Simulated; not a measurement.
Question: Each is relaxed and computed with plane-wave PAW PBE. Which is the only one with a gap?
A) InSb, P4_2/mmc (In on 2c, Sb on 2e)
B) SiGe, P4_2/mmc (Ge on 2c, Si on 2e)
C) GaP, P4_2/mmc (Ga on 2c, P on 2e)
D) TlBr, P4_2/mmc (Tl on 2c, Br on 2e)

Answer: D, TlBr, P4_2/mmc (Tl on 2c, Br on 2e). TlBr: gap 2.07 eV (indirect); GaP: metal; InSb: metal; SiGe: metal. Constructed cells (a structure type filled with these elements, in neither database checked): TlBr, P4_2/mmc (Tl on 2c, Br on 2e); GaP, P4_2/mmc (Ga on 2c, P on 2e); InSb, P4_2/mmc (In on 2c, Sb on 2e); SiGe, P4_2/mmc (Ge on 2c, Si on 2e). None of the four is the usual ambient phase. All cells were relaxed under the symmetry of their starts (and spin orders); stability against distortions was not tested throughout. Spin–orbit coupling is left out wherever it is not named.

Potentials: the later of the program's two PAW sets.
